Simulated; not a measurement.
Relaxed-ion elastic tensor of Na (bcc (W type), Im-3m) in GPa (Voigt order), PBEsol (plane waves, PAW); density 1.05 g/cm³, 36.29 Å³ per atom.

```
8.8  7.4  7.4  0.0  0.0  0.0
7.4  8.8  7.4  0.0  0.0  0.0
7.4  7.4  8.8  0.0  0.0  0.0
0.0  0.0  0.0  6.4  0.0  0.0
0.0  0.0  0.0  0.0  6.4  0.0
0.0  0.0  0.0  0.0  0.0  6.4
```

Question: Is the crystal mechanically stable?

Answer: Yes: the smallest eigenvalue of C is 1.4 GPa.

Question: Work out the Voigt, Reuss and Hill averages.

Answer: K_V = 7.9, K_R = 7.9, K_H = 7.9; G_V = 4.1, G_R = 1.5, G_H = 2.8 GPa.

Question: Give Young's modulus, Poisson's ratio, Pugh's ratio and the universal anisotropy index.

Answer: E = 9KG/(3K + G) = 7.6 GPa; ν = 0.34; K/G = 2.79 (ductile by the Pugh limit of 1.75); A_U = 5G_V/G_R + K_V/K_R − 6 = 8.63.

Question: Estimate the sound speeds and the Debye temperature.

Answer: v_l = √((K + 4G/3)/ρ) = 3330 m/s, v_t = √(G/ρ) = 1640 m/s, mean 1840 m/s; Θ = (h/k)(3n/4πV)^(1/3) v_m = 165 K.

Question: Give the Zener ratio and Young's modulus along [100], [110] and [111].

Answer: A = 2C44/(C11 − C12) = 9.08; 1/E = S11 − 2(S11 − S12 − S44/2)Γ with Γ = 0, 1/4, 1/3 gives 2.1, 5.8, 15.1 GPa.

Question: Solve the Christoffel equation for the three sound speeds along [100], [110], [111].

Answer: Eigenvalues of C_ijkl n_j n_l equal ρv². In km/s, slowest first: [100] 2.47, 2.47, 2.90; [110] 0.82, 2.47, 3.72; [111] 1.57, 1.57, 3.95.

The PBEsol relaxation kept the symmetry of its start. As this level gives no gap, shear constants depend on the k-mesh and smearing (Fermi–Dirac, 0.1 eV here).

Potentials: the earlier of the program's two PAW sets. The files were generated under PBE; for other functionals the program regenerates the frozen cores, and for LDA and PBEsol the local potential too.
